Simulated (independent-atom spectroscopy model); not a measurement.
X-ray reflectivity of LiF / Si

Simulated: specular X-ray reflectivity by Parratt recursion with Névot-Croce roughness and Henke factors; no beam divergence or background; θ is the grazing angle of incidence, not 2θ. Photon energy 8047.8 eV; layers from the top.

| layer | density (g/cm³) | thickness (nm) | roughness of its top (nm) |
| --- | --- | --- | --- |
| LiF | 2.45 | 9.49 | 0.95 |
| Si | 2.33 | substrate | 0.58 |

(θ (°), log₁₀ R): (0.100, 0.00), (0.150, -0.01), (0.200, -0.02), (0.250, -0.90), (0.300, -1.54), (0.350, -1.94), (0.400, -2.24), (0.450, -2.47), (0.500, -2.69), (0.550, -2.90), (0.600, -3.13), (0.650, -3.35), (0.700, -3.58), (0.750, -3.78), (0.800, -3.96), (0.850, -4.10), (0.900, -4.24), (0.950, -4.37), (1.000, -4.53), (1.050, -4.72), (1.100, -4.92), (1.150, -5.14), (1.200, -5.35), (1.250, -5.52), (1.300, -5.64), (1.350, -5.75), (1.400, -5.87), (1.450, -6.01), (1.500, -6.21), (1.550, -6.45), (1.600, -6.73), (1.650, -7.02), (1.700, -7.23), (1.750, -7.32), (1.800, -7.36), (1.850, -7.43), (1.900, -7.55), (1.950, -7.75), (2.000, -8.04), (2.050, -8.45)

The reflectivity stays below one half from 0.25° on. Away from its ends the grid shows no minima deeper than 0.02 in log₁₀ R, and log₁₀ R is -8.5 at 2.05°.
